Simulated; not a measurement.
WSe2 (P6_3/mmc), relaxed with PBE+D3(BJ) (plane waves, PAW): a = b = 3.2791 Å, c = 12.7820 Å, α = β = 90.00°, γ = 120.00°.

```
Property                         Value
-------------------------------  -----
gap (eV)                          0.87
ΔH_f (eV/atom)                   -0.56
electron conductivity mass (mₑ)   0.45
```

### Question
The same phase is relaxed and computed with LDA in the same code. What are the cell and these values now?

### Answer
a = b = 3.250 Å, c = 12.819 Å, α = β = 90.00°, γ = 120.00°.

- gap (eV): 0.86
- ΔH_f (eV/atom): -0.61
- electron conductivity mass (mₑ): 0.43

Weakly bound layers, chains or molecules computed without a dispersion correction, so cells and soft constants are ill determined: WSe2, P6_3/mmc (W on 2c, Se on 4f) with LDA. All cells were relaxed under the symmetry of their starts (and spin orders); stability against distortions was not tested throughout. Named crystals with no word on spin ran without spin polarisation. Scalar-relativistic: spin–orbit coupling is off unless named, which matters more the heavier the elements.

Potentials: the earlier of the program's two PAW sets. The files were generated under PBE; for other functionals the program regenerates the frozen cores, and for LDA and PBEsol the local potential too.

The program is a plane-wave DFT code.

Formation energies count from the lowest solids of the elements computed at the same level, not from gases.
